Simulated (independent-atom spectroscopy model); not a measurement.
Simulated ion backscattering from a thin film (Rutherford cross sections with L'Ecuyer screening, mean atomic weights, no energy loss or resonances); ideal resolution, and atoms about as light as the ion give no peak. Conditions: 2.3 MeV ⁴He ions, scattering angle 170°.

Q: Which composition gives this spectrum?

```
energy (keV)  relative intensity
         834                 5.4
        1923                35.9
        1981               100.0
```

In this model the signal per atom, relative to the largest, is 0.0269 for the peak at 834, 0.719 for the peak at 1923, 1.00 for the peak at 1981.

A. Y₂Pd₄O₃
B. Y₂Pd₄O₅
C. Y₂PdO₅
D. YPd₂O₄

A: D. Assignments: 834 O, 1923 Y, 1981 Pd. Intensity over signal per atom gives O 5.4/0.0269 ≈ 200, Y 35.9/0.719 ≈ 50, Pd 100.0/1.00 ≈ 100, in the ratio 4 : 1 : 2.
